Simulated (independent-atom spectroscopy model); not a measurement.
Model calculation of the refractive index n = 1 − δ + i β from Henke atomic scattering factors, independent atoms; the tables cover 30 eV to 30 keV.

The intended calculation: CeSi₃Ru, density 6.177 g/cm³, photon energy 5414.7 eV.

Question: The run returned δ = 3.644e-06 and β = 3.361e-07. What was wrong with the input?

Answer: The density was typed ten times too small, and δ and β scale with it. The sound input gives δ = 3.644e-05 and β = 3.361e-06. The typed input was:

```yaml
formula: CeSi3Ru
density: 0.6177   # g/cm3
photon_energy: 5414.7   # eV
```
